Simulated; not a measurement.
Relaxing GeBr2 in the CdI2 type

First guess:

```xyz
3
Lattice="3.4441 0.0000 0.0000 -1.7220 2.9827 0.0000 0.0000 0.0000 5.5106" Properties=species:S:1:pos:R:3 pbc="T T T"
Ge    0.0000    0.0000    0.0000
Br    0.0000    1.9885    1.3776
Br    1.7220    0.9942    4.1329
```

All numbers below come from DFT, PBE, PAW with the program's default frozen-core files, scalar-relativistic.

Cell and atoms relax within the symmetry of the start on a 12×12×7 k mesh with 0.05 eV Fermi–Dirac smearing.

The start is built from a prototype, known or not as a phase of this compound; the cutoff is 420 eV.

What is the pressure of the first guess?

45.7 GPa.

What does it relax to?

a = 4.071 Å, b = 4.071 Å, c = 7.282 Å, α = 90.00°, β = 90.00°, γ = 120.00° (conventional cell), 34.83 Å³ per atom:
```cif
data_structure
_symmetry_space_group_name_H-M 'P-3m1'
_symmetry_Int_Tables_number 164
_cell_length_a 4.0708
_cell_length_b 4.0708
_cell_length_c 7.2819
_cell_angle_alpha 90.000
_cell_angle_beta 90.000
_cell_angle_gamma 120.000
_cell_volume 104.50
loop_
_atom_site_label
_atom_site_type_symbol
_atom_site_symmetry_multiplicity
_atom_site_Wyckoff_symbol
_atom_site_fract_x
_atom_site_fract_y
_atom_site_fract_z
_atom_site_occupancy
Ge1 Ge 1 a 0.00000 0.00000 0.00000 1
Br1 Br 2 d 0.33333 0.66667 0.22050 1
```

How much energy does the relaxation release?

1144 meV/atom.

Time and hardware: the run behind this (3 atoms in its input) took 3.3 min of wall time on one thread (processor not recorded). Launch command: `dft run input.yaml --threads 1 --pin off --max-ram 3072MiB --backend cpu --events-out ev --progress --plain --runs-dir out`. The program was a development build.
